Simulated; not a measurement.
Data:

Relaxed BaSi$_{2}$ (space group P-3m1):

```xyz
6
Lattice="8.0107 0.0000 0.0000 -2.0027 3.4688 0.0000 0.0000 0.0000 5.1554" Properties=species:S:1:pos:R:3 pbc="T T T"
Ba     0.0000     0.0000     0.0000
Ba     4.0054     0.0000     0.0000
Si     2.0027     1.1563     2.8802
Si     6.0081     1.1563     2.8802
Si     0.0000     2.3125     2.2752
Si     4.0054     2.3125     2.2752
```

The atoms are displaced by Q × the pattern below (from a DFPT mode at M = (0.5, 0.0, 0.0), largest move 1; Q in Å), at fixed cell. (q is in reciprocal vectors of the primitive cell; the cell shown is doubled to hold the pattern.)

```tsv
atom	x	y	z
Ba1	0.001	0.001	0.061
Ba2	-0.001	-0.001	-0.061
Si3	0.801	0.463	0.380
Si4	-0.801	-0.463	-0.380
Si5	-0.801	-0.463	-0.380
Si6	0.801	0.463	0.380
```

Method: LDA (plane waves to 420 eV, PAW, scalar-relativistic). k mesh 13×13×9 (Γ-centred), Fermi-Dirac smearing 0.05 eV. Energies are smeared free energies. With partly filled bands, energies and forces of such displacements shift with the k mesh and the smearing. BaSi2 was relaxed with its symmetry unable to fall. This structure of BaSi2 comes from the Materials Project and wasn't matched to a measured cell, so whether it has been observed is unchecked; the measured ambient cells at hand have space group No. 62. ΔE is measured from the undisplaced structure.

The scan covers Q from -0.180 to 0.180 Å in 13 points.

**Question.** Which space group does the distorted structure have?

**Answer.** P2_1/m (No. 11), lowered from P-3m1.

**Question.** Is this a single well or a double well?

**Answer.** A single well with its minimum at or next to zero displacement.

**Question.** What is the energy change at Q = 0.180 Å?

**Answer.** 695 meV/cell.

**Question.** What harmonic wavenumber does the curvature at Q = 0 give?

**Answer.** 329 cm⁻¹.

(A displaced cell: forces are minus the slopes of the energy, force constants its curvatures, and phonons follow from these.)
